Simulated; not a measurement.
InGa3Sb3As:
```xyz
8
Lattice="4.3794 0.0000 0.0000 0.0000 4.3932 0.0000 0.0000 0.0000 12.4366" Properties=species:S:1:pos:R:3 pbc="T T T"
In     0.0000     0.0000    12.2808
As     0.0000     2.1966    10.7281
Ga     2.1897     2.1966     9.3812
Sb     2.1897     0.0000     7.8328
Ga     0.0000     0.0000     6.2779
Sb     0.0000     2.1966     4.7263
Ga     2.1897     2.1966     3.1651
Sb     2.1897     0.0000     1.6276
```

Relaxed with PBE. Special points in fractions of this cell's reciprocal vectors: Γ (0.000, 0.000, 0.000); X (0.500, 0.000, 0.000); S (0.500, 0.500, 0.000); Y (0.000, 0.500, 0.000); Z (0.000, 0.000, 0.500); U (0.500, 0.000, 0.500); R (0.500, 0.500, 0.500); T (0.000, 0.500, 0.500).

Q: List the band energies nearest the Fermi level at these points for the unnamed program at the PBE level (PAW).

A: In eV from the Fermi level; about four levels below and three above (degenerate sets whole), none deeper than 8.9 eV; points with the same levels are listed once.

```
k                    below           above
-  -----------------------  --------------
Γ  -1.31 -0.58 -0.17 -0.12  0.01 1.00 1.16
X  -1.16 -1.15 -1.14 -1.10  0.21 0.36 1.89
S  -2.51 -2.51 -2.39 -2.37  1.01 1.17 1.23
Y  -1.13 -1.12 -0.54 -0.03  0.57 1.56 2.36
Z  -0.86 -0.83 -0.57 -0.35  0.86 0.95 1.23
U  -1.39 -1.16 -1.15 -1.11  1.25 1.27 1.31
R  -2.77 -2.75 -2.71 -2.63  1.84 1.89 2.06
T  -1.87 -1.13 -1.12 -0.55  0.68 1.27 1.39
```

Space group Pmm2. The start of the workflow was typed in or built on a structure type; neither database checked (COD, Materials Project) lists it. Its standing as an ambient phase is unchecked. The PBE relaxation kept the symmetry of its start; its stability against distortions is not shown here. The Fermi level of a semimetal is unsure by some 0.05 eV on such meshes. Spin–orbit coupling is left out wherever it is not named.

Potentials: the earlier of the program's two PAW sets.
